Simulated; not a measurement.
## rocksalt-structured RaSe

Level of theory: DFT, r²SCAN, scalar-relativistic, no spin polarisation; plane waves to 600 eV with PAW datasets, 6×6×6 k-mesh, Gaussian smearing of 0.05 eV. The datasets are the program's generated set soft_2.

```yaml
crystal:
  lattice:
    - [0.00000, 3.42403, 3.42403]
    - [3.42403, 0.00000, 3.42403]
    - [3.42403, 3.42403, 0.00000]
  atoms:
    - { symbol: Ra, position: [0.50000, 0.50000, 0.50000] }
    - { symbol: Se, position: [0.00000, 0.00000, 0.00000] }
```

The start was a prototype's sites filled with these elements, not a measured cell.

The cell is relaxed to zero pressure at this level.

The cell has space group Fm-3m (read at 0.01 Å). In it the stress is -0.01, -0.01, -0.01, 0.00, 0.00, 0.00 GPa and the largest force component 0.000 eV/Å. Each change below starts from this cell, without further relaxation. Stress is in GPa, positive in compression, in the order xx, yy, zz, yz, xz, xy; energies are counted from the cell above.

One atom was moved along a Cartesian axis, and these forces appeared. Which atom, and about how far?
```tsv
atom	Fx (eV/Å)	Fy	Fz
Ra1	0.000	0.000	-0.095
Se2	0.000	0.000	0.095
```

Atom 1 (Ra) is moved by 0.05 Å along z; the energy changes by 2.4 meV per cell. Moving the other atom the opposite way is the same thing.

A single strain component, atoms carried along, gave the stress -0.01, -0.02, -0.01, 0.00, 0.28, 0.00. Which component, and about how large?

An engineering strain of -2 % in xz; the energy changes by 1.4 meV per cell.

All atoms and the cell are disturbed at random:
```xyz
2
Lattice="0.0212 3.3770 3.3912 3.4147 0.0010 3.4114 3.4228 3.4052 -0.0071" Properties=species:S:1:pos:R:3 pbc="T T T"
Ra    3.3816    3.4238    3.3701
Se    0.0477   -0.0323    0.0277
```
Give the energy change, the stress and the forces.

21.2 meV per cell; stress 0.84, 1.06, 0.70, 0.13, -0.09, -0.07 GPa.
```
atom  Fx (eV/Å)      Fy      Fz
 Ra1      0.194  -0.141   0.113
 Se2     -0.194   0.141  -0.113
```

 Spin–orbit coupling, which matters for such heavy elements, is left out.

Timing: 4 timed runs behind this (r2SCAN single point; inputs of 2 atoms) took 10 to 47 s of wall time each, on 2 threads (processor not recorded). The program was a development build.
